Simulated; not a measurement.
Question: Li (dhcp (α-La type), P6_3/mmc) is relaxed with plane-wave PAW PBE. What lattice parameters of the conventional cell result?

Answer: a = 3.053 Å, c = 10.015 Å.

The workflow started from a Materials Project entry (that database holds measured and hypothetical structures alike); the Crystallography Open Database files this formula in space group No. 194, but the cells were not matched. It is not the phase usual at ambient conditions (space group No. 229). The cell was relaxed with PBE under the symmetry of its start; whether a distortion lowers the energy is not shown. Axis ratios of metals converge slowly with the k-mesh, so a and c are less sure than the volume.

Potentials: the later of the program's two PAW sets.
